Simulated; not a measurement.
# CeO₂: computed property card

CeO2:
```
CELL_PARAMETERS angstrom
      3.61663     0.00000     0.00000
     -1.80832     3.13210     0.00000
      0.00000     0.00000     5.72667
ATOMIC_POSITIONS crystal
  Ce 0.00000 0.00000 0.00000
  O  0.33333 0.66667 0.15782
  O  0.66667 0.33333 0.84218
```

Space group P-3m1 (No. 164), CdI2 type; conventional cell a = 3.617 Å, b = 3.617 Å, c = 5.727 Å, α = 90.00°, β = 90.00°, γ = 120.00°.

Method: the unnamed program at the PBE level (PAW). The cell and atoms are relaxed at this level. Other levels are named where they apply.

Cell and energy:

```
Item                                                          Result
-----------------------------------------------------  -------------
Volume per atom                                             21.62 Å³
Density                                                   4.41 g/cm³
Formation energy from the elements (no fitted shifts)  -3.17 eV/atom
```

Electronic structure:

```
Property                                                                    Value
----------------------------------------  ---------------------------------------
Band gap                                                       2.37 eV (indirect)
Valence-band maximum                      on the H–A line, 36 % of the way from H
Conduction-band minimum                                                      at A
Smallest direct gap on the standard path                                  2.52 eV
Electron effective mass                        9.2, 9.2, 19 mₑ (principal values)
```

Magnetism:

```
Property                                           Value
--------------  ----------------------------------------
Magnetic order  non-magnetic (starting moments vanished)
```

The cell is a constructed one: a structure type filled with these elements; neither database checked (COD, Materials Project) lists it. It is not the phase usual at ambient conditions (space group No. 225). The PBE relaxation kept the symmetry of its start; its stability against distortions is not shown here. The workflow began spin-polarised and lost its moments. The 4f shell is in the valence. No Hubbard U is applied. A crystal of weakly bound layers computed without a dispersion correction: the cell and the soft elastic constants depend strongly on that. The references are the lowest solids computed at this level, not always the standard phases (solids in place of the gases). Spin–orbit coupling is left out wherever it is not named.

Potentials: the later of the program's two PAW sets.
